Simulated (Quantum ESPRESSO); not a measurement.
# Band energies of GaS monolayer

```
GaS
1.0
    3.57983     0.00000     0.00000
   -1.78992     3.10023     0.00000
    0.00000     0.00000    18.10000
S Ga
2 2
Cartesian
  0.00000   2.06682  -2.29712
  1.78992   1.03341   2.29712
  0.00000   0.00000  -1.21623
  0.00000   0.00000   1.21623
```

PBE (stringent potentials; pw.x of Quantum ESPRESSO, ONCV potentials, scalar-relativistic); path ΓMKΓ; energies in eV from the valence-band maximum.

| k (1/Å) | point | band 23 | band 24 | band 25 | band 26 | band 27 | band 28 | band 29 | band 30 |
|---|---|---|---|---|---|---|---|---|---|
| 0.00 | Γ | -0.87 | -0.87 | -0.80 | -0.80 | -0.10 | 2.57 | 3.72 | 5.37 |
| 0.11 |  | -1.12 | -1.04 | -0.93 | -0.84 | -0.07 | 2.78 | 3.91 | 5.20 |
| 0.23 |  | -1.69 | -1.58 | -1.07 | -0.97 | -0.02 | 3.19 | 4.29 | 4.87 |
| 0.45 |  | -2.93 | -2.40 | -1.51 | -1.35 | -0.05 | 3.30 | 4.04 | 4.66 |
| 0.56 |  | -3.33 | -2.40 | -1.74 | -1.55 | -0.18 | 3.03 | 3.75 | 4.39 |
| 0.79 |  | -3.27 | -2.27 | -2.08 | -1.86 | -0.67 | 2.74 | 3.14 | 3.78 |
| 0.90 |  | -2.97 | -2.36 | -2.17 | -1.95 | -0.87 | 2.71 | 2.95 | 3.59 |
| 1.01 | M | -2.71 | -2.54 | -2.20 | -1.98 | -0.94 | 2.70 | 2.88 | 3.52 |
| 1.25 |  | -3.07 | -2.99 | -2.37 | -2.15 | -0.98 | 2.98 | 3.47 | 4.37 |
| 1.36 |  | -3.55 | -3.50 | -2.23 | -2.10 | -1.08 | 3.14 | 3.88 | 4.11 |
| 1.60 | K | -4.05 | -4.05 | -1.93 | -1.93 | -1.41 | 3.51 | 3.51 | 3.96 |
| 1.69 |  | -3.99 | -3.97 | -2.10 | -1.89 | -1.30 | 3.47 | 3.54 | 4.02 |
| 1.87 |  | -3.53 | -3.46 | -2.70 | -1.94 | -0.83 | 3.58 | 3.59 | 4.33 |
| 1.96 |  | -3.23 | -3.11 | -2.94 | -2.02 | -0.59 | 3.65 | 3.71 | 4.47 |
| 2.05 |  | -3.22 | -2.77 | -2.74 | -2.13 | -0.38 | 3.71 | 3.87 | 4.60 |
| 2.23 |  | -3.13 | -2.35 | -2.00 | -1.98 | -0.09 | 3.86 | 4.03 | 5.03 |
| 2.32 |  | -2.84 | -2.35 | -1.66 | -1.65 | -0.03 | 3.92 | 4.01 | 5.32 |
| 2.50 |  | -1.91 | -1.82 | -1.15 | -1.10 | -0.01 | 3.39 | 4.39 | 4.86 |
| 2.59 |  | -1.42 | -1.36 | -0.99 | -0.93 | -0.04 | 3.03 | 4.16 | 5.00 |
| 2.77 | Γ | -0.87 | -0.87 | -0.80 | -0.80 | -0.10 | 2.57 | 3.72 | 5.37 |

The PBE gap is indirect, 2.57 eV, from 69 % of the way from K to Γ to Γ; the smallest direct gap is 2.68 eV. Another valence extremum on the path lies within 0.02 eV, too close to call. The valence-band maximum lies 6.19 eV below the vacuum level.

Spin-orbit splittings are left out.

Geometry relaxed with PBEsol.

This is a model layer cut from the bulk structure; whether it is stable on its own was not checked.
